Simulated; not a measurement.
MnSe:
```yaml
crystal:
  lattice:
    - [4.06958, 0.00000, 0.00000]
    - [0.00000, 4.06958, 0.00000]
    - [0.00000, 0.00000, 5.54837]
  atoms:
    - { symbol: Mn, position: [0.00000, 0.00000, 0.00000] }
    - { symbol: Se, position: [0.00000, 0.50000, 0.25000] }
    - { symbol: Mn, position: [0.50000, 0.50000, 0.50000] }
    - { symbol: Se, position: [0.50000, 0.00000, 0.75000] }
```
The run is spin-polarised.

This is the PBEsol-relaxed structure.

**Question.** All from plane-wave PAW PBEsol, unless another level is named. Give the magnetic order.

**Answer.** antiferromagnetic.

**Question.** Give the Born charges (a third of the trace).

**Answer.** Mn +1.85, Se -1.85 e.

**Question.** What about the static dielectric constant ε0 (ions relaxed, cell fixed)?

**Answer.** 12.4 (xx = yy), 12.1 (zz).

**Question.** What about the electronic dielectric constant ε∞ (DFPT)?

**Answer.** 9.88 (xx = yy), 10.5 (zz).

Space group I-4m2. The workflow started from an entry of the Crystallography Open Database (COD), zinc-blende MnSe (F-43m, No. 216); this cell is that phase, distorted tetragonally by the antiferromagnetic order. COD files the formula under space group No. 186, 216, 225. Whether it is the stable phase at ambient conditions was not checked. Symmetry was held in the PBEsol relaxation, as lowered by the spin order; of distortions, only those at the zone centre were tested. The final state is antiferromagnetic, chosen from 3 collinear starts compared on coarse meshes (ties went to the first, and starts can fall back to one state), not a proven ground state. No Hubbard U is applied. Spin–orbit coupling is left out wherever it is not named.

Potentials: the later of the program's two PAW sets.
